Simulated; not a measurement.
W2CO2:
```
CELL_PARAMETERS angstrom
      2.87980     0.00000     0.00000
     -1.43990     2.49398     0.00000
      0.00000     0.00000    37.00000
ATOMIC_POSITIONS crystal
  O  0.00000 0.00000 0.42901
  W  0.66667 0.33333 0.46223
  C  0.00000 0.00000 0.50000
  W  0.33333 0.66667 0.53777
  O  0.00000 0.00000 0.57099
```
The layer is periodic in x and y and isolated along z.

Relaxed with PBE.

**Question.** Tabulate the total density of states from PBE in a plane-wave PAW code.

**Answer.** States/eV per cell of 5 atoms, means over 0.25 eV bins, energy of the bin centre from the Fermi level.

```
E (eV)  total
------  -----
-7.85    1.27
-7.60    1.52
-7.35    2.58
-7.10    2.21
-6.85    2.28
-6.60    2.99
-6.35    3.13
-6.10    4.37
-5.85    2.79
-5.60    3.02
-5.35    4.27
-5.10    6.03
-4.85    5.00
-4.60    5.98
-4.35    3.54
-4.10    2.97
-3.85    2.13
-3.60    1.75
-3.35    2.53
-3.10    2.57
-2.85    2.58
-2.60    3.55
-2.35    1.96
-2.10    0.54
-1.85    1.79
-1.60    2.59
-1.35    1.39
-1.10    1.50
-0.85    3.37
-0.60    3.08
-0.35    1.63
-0.10    0.43
0.15     0.61
0.40     0.46
0.65     0.40
0.90     0.37
1.15     0.36
1.40     0.47
1.65     0.74
1.90     0.88
2.15     1.63
2.40     3.47
2.65     5.79
2.90     5.29
3.15     1.78
3.40     2.65
3.65     3.17
3.90     3.37
4.15     4.03
4.40     4.38
4.65     4.29
```

Space group P-3m1 (M2XT2 MXene (hcp sites)-type). The layer was typed in or built on a layer type; whether it exists free-standing was not checked. The cell was relaxed with PBE under the symmetry of its start; its stability against distortions is not shown here. The run is not spin-polarised. No Hubbard U is applied. Spin–orbit coupling is left out wherever it is not named.

Potentials: the later of the program's two PAW sets.
